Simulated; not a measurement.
# How well does median mean free path foretell bulk κ?

Computed values for 9 crystals follow; one value of bulk κ is withheld.

Where the numbers come from: bulk κ: LDA, phonon Boltzmann equation with three-phonon and isotope scattering, 300 K, full solution, mean over directions; the median mean free path: LDA, phonon Boltzmann equation with three-phonon and isotope scattering, 300 K, relaxation-time approximation.

Runs started from generated or typed cells of the structure named: CdS; CuI; AlSb; AlAs; PbTe; GaAs. Spin–orbit coupling is left out unless named.

| crystal | median mean free path (nm) | bulk κ (W/(m·K)) |
|---|---|---|
| KCl (rock salt) | 14 | (withheld) |
| NaCl (rock salt) | 13 | 11 |
| CdS (wurtzite) | 150 | 21 |
| CuI (zinc blende) | 200 | 15 |
| AlSb (zinc blende) | 330 | 94 |
| AlAs (zinc blende) | 310 | 90 |
| PbTe (rock salt) | 9.4 | 3.8 |
| RbCl (rock salt) | 15 | 4.3 |
| GaAs (zinc blende) | 200 | 44 |

Question: Fit ln(bulk κ) = c + k × ln(median mean free path) by least squares to the 8 complete rows, with the units of the table, and predict the withheld value.

Answer: Logarithms (x, y): NaCl (2.565, 2.398); CdS (5.011, 3.045); CuI (5.298, 2.708); AlSb (5.799, 4.543); AlAs (5.737, 4.500); PbTe (2.241, 1.335); RbCl (2.708, 1.459); GaAs (5.298, 3.784). Means: x̄ = 4.332, ȳ = 2.971. Sums of products about the means: Sxx = 16.59, Sxy = 11.92. Slope k = 11.92/16.59 = 0.719; intercept c = 2.971 − (0.719) × 4.332 = −0.144; r² = 0.79. For KCl, x = 2.639, so y = −0.144 + (0.719) × 2.639 = 1.753 and bulk κ = e^(1.753) = 5.8 W/(m·K).

Check against the run. The calculation gives 12 W/(m·K), a factor of 2.07 above the estimate. The fitted rows scatter by a factor of 1.85 (standard error of the fit), so this miss is up to twice the scatter, in the logarithm; the row farthest from the line is CuI. The usual reason for the trend: κ is heat capacity times speed times path, and the path varies most. The line is a summary of these rows, no law.

Four-phonon, defect and interface scattering are left out, and meshes follow a common rule, untested for each crystal. The rows are a sample with a lean to familiar crystals, kept because the fitted rows follow a line with r² over 0.75 in the expected sense, which many samples do not; the withheld row is never an end of the range. As a rule kept out of such tables: 4f compounds, open-shell compounds run without a Hubbard term, cells found unstable in the tests at hand, cells close to a higher symmetry, and runs set to a pressure or over 12 % in volume from the crystal's fullest run.
